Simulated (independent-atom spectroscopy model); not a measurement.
Calculated for a thin film: kinematic factor at the mean atomic weight, Rutherford cross section in the laboratory frame with L'Ecuyer screening, area = atoms × cross section. Energy loss, isotope splitting and nuclear resonances are left out, resolution is ideal, and atoms about as light as the ion give no peak. Conditions: 0.3 MeV ¹H ions, scattering angle 150°.

Problem. Which composition gives this spectrum?

| energy (keV) | relative intensity |
| --- | --- |
| 292.7 | 100.0 |
| 294.3 | 60.5 |

In this model the signal per atom, relative to the largest, is 0.662 for the peak at 292.7, 1.00 for the peak at 294.3.

A. EuPt₂
B. Eu₅Pt₂
C. Eu₃Pt₂
D. Eu₁₀Pt

Solution. B. Assignments: 292.7 Eu, 294.3 Pt. Intensity over signal per atom gives Eu 100.0/0.662 ≈ 150, Pt 60.5/1.00 ≈ 60, in the ratio 5 : 2.
